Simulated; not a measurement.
Phonons of SiO2 (space group Imma) at Γ.

SiO2 (space group Imma)

```yaml
crystal:
  lattice:
    - [-2.61521, 4.72572, 4.44057]
    - [2.61521, -4.72572, 4.44057]
    - [2.61521, 4.72572, -4.44057]
  atoms:
    - { symbol: Si, position: [0.92669, 0.84379, 0.08290] }
    - { symbol: Si, position: [0.07331, 0.15621, 0.91710] }
    - { symbol: Si, position: [0.26090, 0.84379, 0.41710] }
    - { symbol: Si, position: [0.73910, 0.15621, 0.58290] }
    - { symbol: O, position: [0.12655, 0.87655, 0.25000] }
    - { symbol: O, position: [0.87345, 0.12345, 0.75000] }
    - { symbol: O, position: [0.78918, 0.50000, 0.78918] }
    - { symbol: O, position: [0.21082, 0.50000, 0.21082] }
    - { symbol: O, position: [0.21082, 0.00000, 0.71082] }
    - { symbol: O, position: [0.78918, 0.00000, 0.28918] }
    - { symbol: O, position: [0.00000, 0.00000, 0.00000] }
    - { symbol: O, position: [0.50000, 0.00000, 0.50000] }
```

Method: LDA (plane waves to 420 eV, PAW, scalar-relativistic). Harmonic phonons by density-functional perturbation theory on a 6×6×6 k mesh, in cm⁻¹; i marks imaginary ones, q is in fractions of the reciprocal vectors of the cell shown, and the three acoustic modes at Γ are left out. The non-analytic (LO-TO) term is not included, so polar modes at Γ have their transverse values. SiO2 was relaxed with its symmetry unable to fall. This structure of SiO2 comes from the Materials Project and wasn't matched to a measured cell, so whether it has been observed is unchecked; the measured cells at hand have space group No. 92 or 136 or 152 or 180 (the last is high quartz, a high-temperature phase).

| q | wavenumbers (cm⁻¹) |
|---|---|
| Γ | 57i, 51, 58, 146, 220, 267, 271, 271, 279, 317, 327, 331, 369, 385, 412, 414, 424, 441, 613, 661, 670, 775, 783, 784, 791, 1096, 1097, 1109, 1121, 1124, 1201, 1222, 1256 |

The structure is unstable at this level: the lowest mode is 57i cm⁻¹ at Γ.

Highest mode: 1256 cm⁻¹ at Γ.
